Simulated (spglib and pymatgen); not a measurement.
Space group I4/mmm (No. 139); a = 4.4483 Å, b = 4.4483 Å, c = 10.6223 Å, α = 90.00°, β = 90.00°, γ = 90.00°

| atom | site | symmetry | x | y | z |
|---|---|---|---|---|---|
| Sr | 2a | 4/mmm | 0.0000 | 0.0000 | 0.0000 |
| Ga | 4e | 4mm | 0.0000 | 0.0000 | 0.3817 |
| Ga | 4d | -4m2 | 0.0000 | 0.5000 | 0.2500 |

Question: Generate every atomic position in the conventional cell.

Answer: 10 atoms, in fractional coordinates:

| atom | x | y | z |
|---|---|---|---|
| Sr | 0.0000 | 0.0000 | 0.0000 |
| Sr | 0.5000 | 0.5000 | 0.5000 |
| Ga | 0.0000 | 0.0000 | 0.3817 |
| Ga | 0.0000 | 0.0000 | 0.6183 |
| Ga | 0.5000 | 0.5000 | 0.1183 |
| Ga | 0.5000 | 0.5000 | 0.8817 |
| Ga | 0.0000 | 0.5000 | 0.2500 |
| Ga | 0.0000 | 0.5000 | 0.7500 |
| Ga | 0.5000 | 0.0000 | 0.2500 |
| Ga | 0.5000 | 0.0000 | 0.7500 |

The structure is the DFT-relaxed one (GGA, GGA+U or r2SCAN) of Materials Project entry mp-1827. By spglib and pymatgen, symprec 0.01 Å.
